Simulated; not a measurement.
LaScO3:
```cif
data_La4O12Sc4
_chemical_formula_sum 'La4 O12 Sc4'
_space_group_name_H-M_alt 'Pnma'
_space_group_IT_number 62
_space_group_name_Hall '-P 2ac 2n'
_cell_length_a 5.79595
_cell_length_b 8.09642
_cell_length_c 5.67826
_cell_angle_alpha 90.000
_cell_angle_beta 90.000
_cell_angle_gamma 90.000
loop_
_atom_site_label
_atom_site_type_symbol
_atom_site_symmetry_multiplicity
_atom_site_Wyckoff_symbol
_atom_site_fract_x
_atom_site_fract_y
_atom_site_fract_z
_atom_site_occupancy
La1 La 4 c 0.45608 0.25000 0.48908 1
O1 O 8 d 0.20413 0.05213 0.20424 1
Sc1 Sc 4 b 0.00000 0.00000 0.50000 1
O2 O 4 c 0.03216 0.25000 0.59797 1
```

Relaxed with r²SCAN.

Q: Tabulate the valence density and the electron localisation function along the shortest O–Sc contact (2.10 Å), plane-wave PAW r²SCAN.

A: 

```tsv
distance from O (Å)	density (e/Å³)	ELF
0.21	6.79	0.45
0.31	5.69	0.64
0.42	4.26	0.76
0.52	2.86	0.82
0.63	1.80	0.83
0.73	1.15	0.78
0.84	0.78	0.61
0.94	0.57	0.31
1.05	0.50	0.14
1.15	0.60	0.16
1.26	0.96	0.37
1.36	1.70	0.64
1.47	2.85	0.75
1.57	4.27	0.75
1.68	5.65	0.65
1.78	6.66	0.43
1.89	7.14	0.18
```

The density is the valence pseudo-density with augmentation charge, so density and ELF within about 1 Å of a nucleus are not all-electron values.

Symmetry was held in the r²SCAN relaxation. No spin polarisation was allowed. Spin–orbit coupling is left out wherever it is not named.

Potentials: the later of the program's two PAW sets.
